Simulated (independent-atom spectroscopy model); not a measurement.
**HoFe₂Si₂: electron backscattering and penetration**

Material: HoFe₂Si₂, density 7.528 g/cm³ (from a DFT-relaxed cell). Monte Carlo simulation with 6000 electron tracks, free-atom Dirac elastic cross sections and the Joy-Luo stopping power; no straggling, secondaries or channelling.

Beam tilt 60° from the normal.

| beam (keV) | backscatter coefficient | mean exit energy / beam energy | depth holding 99 % of tracks (nm) | median deposition depth (nm) | radius holding 90 % of exits (nm) |
| --- | --- | --- | --- | --- | --- |
| 7 | 0.53 | 0.78 | 200 | 51 | 120 |
| 30 | 0.54 | 0.80 | 2200 | 580 | 1300 |
| 50 | 0.55 | 0.81 | 5100 | 1300 | 2900 |

Run: 1.9 s of CPU time on 1 thread of Intel(R) Xeon(R) Processor @ 2.60GHz (shared host), peak memory 0.87 GiB.
